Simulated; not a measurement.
An input:

Input:
```yaml
crystal:
  lattice:
    - [0.0, 1.7285573677, 1.7285573677]
    - [1.7285573677, 0.0, 1.7285573677]
    - [1.7285573677, 1.7285573677, 0.0]
  atoms:
    - { symbol: Ni, position: [0.0, 0.0, 0.0] }
kpoints:
  mp_grid: { grid: [20, 20, 20] }
  band_path:
    path:
      - [[0.0, 0.0, 0.0], [0.5, 0.0, 0.5], [0.625, 0.25, 0.625]]  # Γ-X-U
      - [[0.375, 0.375, 0.75], [0.0, 0.0, 0.0], [0.5, 0.5, 0.5], [0.5, 0.25, 0.75], [0.5, 0.0, 0.5]]  # K-Γ-L-W-X
    npoints: 18
basis: { xc_grid: 2 }
hamiltonian:
  xc: pbesol
  pseudopotentials: { paw: { folder: ./paw }, kind: paw }
scf:
  n_extra_bands: 8
  convergence: { dr2_threshold: 0.0000000001 }
  occupations: { method: gaussian, width: 0.1 }
checkpoint: { write: metal.run }
output:
  forces: true
  stress: true
  eigenvalues: true
  cutoff_correction: 700 eV
  dos:
    e_range: [-15.0, 12.0]
    de: 0.05
    nscf_kmesh: { grid: [31, 31, 31] }
    projected: { site_lists: { cell: [Ni] } }
```

**Question.** How many symmetry operations and irreducible k-points will the run report?

**Answer.** 48 operations, 256 of 8000 k-points.

**Question.** With a cutoff of 420 eV, how many plane waves at Γ?

**Answer.** 181.

It took roughly 19 core-seconds on shared server cores.

Space group Fm-3m (fcc (Cu type)). The PBEsol relaxation kept the symmetry of its start. No spin polarisation was allowed. Textbook magnetic order: ferromagnetic.

Potentials: the earlier of the program's two PAW sets. The files were generated under PBE; for other functionals the program regenerates the frozen cores, and for LDA and PBEsol the local potential too.

The program is a plane-wave DFT code.
